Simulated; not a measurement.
hypothetical WTe$_{2}$ (fluorite type, space group Fm-3m)

```yaml
crystal:
  lattice:
    - [0.00000, 3.28451, 3.28451]
    - [3.28451, 0.00000, 3.28451]
    - [3.28451, 3.28451, 0.00000]
  atoms:
    - { symbol: W, position: [0.00000, 0.00000, 0.00000] }
    - { symbol: Te, position: [0.25000, 0.25000, 0.25000] }
    - { symbol: Te, position: [0.75000, 0.75000, 0.75000] }
```

The slice is a {100} plane (indices of the conventional cell) through the point (0.000, 0.000, 0.000) (fractional), spanned by u = [100] and v = [0 1 -1] in vectors of this cell: u (4.65 Å) and v (4.65 Å, at 90° to u). It covers one period; positions are fractions (u, v).

All values below come from PBEsol (plane waves to 420 eV, PAW, scalar-relativistic). k mesh 12×12×12. Near the nuclei the fields are pseudised (PAW); where an atom keeps semicore shells as valence, they peak there. Spin-orbit coupling is left out, though Te and W are heavy. WTe2 is run without spin polarisation. WTe2 was placed on the fluorite prototype; in this space group it isn't among the measured cells at hand, so it is a hypothetical phase, unless it forms under other conditions; the measured ambient cells at hand have space group No. 31. WTe2 was relaxed with its symmetry unable to fall.

Task: Predict the map of the electrostatic potential energy of an electron, from the cell's mean on the slice.

Result: 
```
|xxxxxxxxxxxx  --++****++++++****++--  xxxxxxxxxx|
|xxxxxxxxxx    ==******************==    xxxxxxxx|
|xxxxxxxxxx  ::++**######**######**++::  xxxxxxxx|
|xxxxxxxx    ==**##################**==    xxxxxx|
|xxxx      ==**##%%%%%%%%%%%%%%%%%%##**==      xx|
|      ::==**##%%%%@@%%%%%%%%%%@@%%%%##**==::    |
|::--==++**##%%@@@@@@@@@@@@@@@@@@@@@@%%##**++==--|
|++++****##%%%%@@@@@@@@@@@@@@@@@@@@@@%%%%##****++|
|******####%%@@@@@@@@@@@@@@@@@@@@@@@@@@%%####****|
|******####%%%%@@@@@@@@@@@@@@@@@@@@@@%%%%####****|
|++++**####%%%%@@@@@@@@@@@@@@@@@@@@@@%%%%####**++|
|++++****##%%%%@@@@@@@@@@@@@@@@@@@@@@%%%%##****++|
|++++**####%%%%@@@@@@@@@@@@@@@@@@@@@@%%%%####**++|
|******####%%%%@@@@@@@@@@@@@@@@@@@@@@%%%%####****|
|******####%%@@@@@@@@@@@@@@@@@@@@@@@@@@%%####****|
|++++****##%%%%@@@@@@@@@@@@@@@@@@@@@@%%%%##****++|
|::--==++**##%%@@@@@@@@@@@@@@@@@@@@@@%%##**++==--|
|      ::==**##%%%%@@%%%%%%%%%%@@%%%%##**==::    |
|xxxx      ==**##%%%%%%%%%%%%%%%%%%##**==      xx|
|xxxxxxxx    ==**##################**==    xxxxxx|
|xxxxxxxxxx  ::++**######**######**++::  xxxxxxxx|
|xxxxxxxxxx    ==******************==    xxxxxxxx|
|xxxxxxxxxxxx  --++****++++++****++--  xxxxxxxxxx|
|xxxxxxxxxxxx  ::++****++++++****++::  xxxxxxxxxx|
```
Scale: ten equal steps from 0.00 (start of ' ') to 8.10 (end of '@'), in the order ' .:-=+*#%@'. Values: electrostatic potential energy of an electron, from the cell's mean, in eV. The map has 24 points along u (two characters each, u = 0 at the left) and 24 along v (v = 0 in the bottom row). Points within 1 Å of a nucleus are blanked (x), as the pseudised field means little there. Values under 0 eV are set to 0. The zero, the cell's mean, hangs on the PAW cores.
